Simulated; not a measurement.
C:
```
C
1.0
    0.00000     1.77682     1.77682
    1.77682     0.00000     1.77682
    1.77682     1.77682     0.00000
C
2
Cartesian
  1.77682   1.77682   1.77682
  2.66524   2.66524   2.66524
```

Relaxed with PBEsol. Plane-wave PAW PBEsol gives a gap of 4.03 eV.

Problem. What gap does HSE06 give on the same cell (PAW)?

Solution. 5.31 eV, 1.28 eV more. The hybrid was solved on a coarser mesh and at special points; its gap is the smallest among all of these.

| k | v1 PBEsol | c1 PBEsol | v1 HSE06 | c1 HSE06 |
|---|---|---|---|---|
| Γ | 0.00 | 5.57 | ___ | ___ |
| X | -6.41 | 4.63 | ___ | ___ |
| L | -2.85 | 8.43 | ___ | ___ |
| K | -5.46 | 5.56 | -5.92 | 6.93 |

Problem. Top valence (v1) and lowest conduction level (c1) in eV from each method's valence maximum (which need not be a listed point): supply the withheld HSE06 values.

Solution. 
- L, v1 HSE06: -3.10
- L, c1 HSE06: 10.08
- X, v1 HSE06: -6.95
- X, c1 HSE06: 5.94
- Γ, v1 HSE06: 0.00
- Γ, c1 HSE06: 7.01

Cost on shared cores: the PBEsol run (SCF on a 13×13×13 mesh, then bands and DOS) roughly 7 core-seconds, the HSE06 run (SCF on 10×10×10, then a few points) about 80 core-seconds (a rough figure); the tasks are unlike.

Space group Fd-3m (diamond). The PBEsol relaxation kept the symmetry of its start.

Potentials: the earlier of the program's two PAW sets. The files were generated under PBE; for other functionals the program regenerates the frozen cores, and for LDA and PBEsol the local potential too.
